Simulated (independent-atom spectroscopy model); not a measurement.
Simulated primary fluorescence of a thick homogeneous sample (Sherman equation, xraylib cascade cross sections); no secondary enhancement or detector response. Only a fixed set of main lines is modelled (Kα, Kβ; from Sc Lℓ, Lη, Lα, Lβ1-4,6,15, Lγ1-3; from Gd Mα and Mβ, which are rough), and Siegbahn partners within 80 eV are merged at their weighted mean. Lines under 1 keV or 0.3 % are left out. Conditions: 8.048 keV photons, incidence 45°, take-off 45° from the surface.

Problem. Every element of the compound shows at least one peak. Which elements are present, and in what ratio?

```tsv
energy (keV)	relative intensity
2.905	2.0
3.112	0.79
3.286	65.6
3.335	4.5
3.487	32.7
3.559	9.6
3.606	2.1
3.608	0.57
3.714	8.8
3.768	100.0
3.922	3.0
4.029	52.2
4.101	21.4
4.160	1.4
4.173	0.81
4.302	13.4
4.572	6.1
4.829	3.6
```

Solution. In₃Te₄. Assignments: 2.905 In Lℓ, 3.112 In Lη, 3.286 In Lα1,2, 3.335 Te Lℓ, 3.487 In Lβ1, 3.559 In Lβ3,4, 3.606 Te Lη, 3.608 In Lβ6, 3.714 In Lβ2,15, 3.768 Te Lα1,2, 3.922 In Lγ1, 4.029 Te Lβ1, 4.101 Te Lβ3,4, 4.160 In Lγ2,3, 4.173 Te Lβ6, 4.302 Te Lβ2,15, 4.572 Te Lγ1, 4.829 Te Lγ2,3. In a thick sample the intensity ratios also depend on absorption in the matrix, so the composition follows only by matching a full calculation.
